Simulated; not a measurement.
## WC: computed property card

WC:
```cif
data_CW
_chemical_formula_sum 'W1 C1'
_space_group_name_H-M_alt 'P 1'
_space_group_IT_number 1
_cell_length_a 3.05683
_cell_length_b 3.05683
_cell_length_c 3.05683
_cell_angle_alpha 60.000
_cell_angle_beta 60.000
_cell_angle_gamma 60.000
loop_
_space_group_symop_operation_xyz
  'x, y, z'
loop_
_atom_site_label
_atom_site_type_symbol
_atom_site_fract_x
_atom_site_fract_y
_atom_site_fract_z
_atom_site_occupancy
W1 W 0.00000 0.00000 0.00000 1
C1 C 0.50000 0.50000 0.50000 1
```

Space group Fm-3m (No. 225), rock salt; conventional cell a = b = c = 4.323 Å, α = β = γ = 90.00°.

Method: the unnamed program at the LDA level (PAW). The cell and atoms are relaxed at this level. Other levels are named where they apply.

### Cell and energy

Volume per atom: 10.10 Å³
Density: 16.10 g/cm³
Formation energy from the elements (no fitted shifts): 0.20 eV/atom

### Electronic structure

Electronic character: metallic (no gap)
Density of states at the Fermi level: 0.53 states/eV per atom (mean over ±0.08 eV)

### Mechanics

* **Bulk modulus (Birch–Murnaghan fit)**: 4050 kbar
* **Pressure derivative B′**: 4.3
* **Elastic constants (relaxed ions, GPa)**: C11 = 842, C12 = 187, C44 = 126
* **Mechanical stability**: stable (all eigenvalues of C positive)
* **Hill bulk and shear moduli**: 406 and 187 GPa
* **Young's modulus**: 486 GPa
* **Poisson's ratio**: 0.30
* **Debye temperature from the elastic constants**: 524 K

### Phonons

Highest zone-centre frequency: 425 cm⁻¹
Zone-centre stability: no imaginary mode at Γ

The workflow started from a Materials Project entry (that database holds measured and hypothetical structures alike); the Crystallography Open Database copy checked does not list it. It is not the phase usual at ambient conditions (space group No. 187). The cell was relaxed with LDA under the symmetry of its start. The run is not spin-polarised. Its formation energy is positive at this level, so the cell may be metastable or incomplete. As this level gives no gap, shear constants depend on the k-mesh and smearing (Fermi–Dirac, 0.1 eV here). As this level gives no gap, phonon frequencies hold no LO–TO term and depend on the k-mesh and smearing (Fermi–Dirac, 0.1 eV here). The references are the lowest solids computed at this level, not always the standard phases. Spin–orbit coupling is left out wherever it is not named.

Potentials: the earlier of the program's two PAW sets. The files were generated under PBE; for other functionals the program regenerates the frozen cores, and for LDA and PBEsol the local potential too.
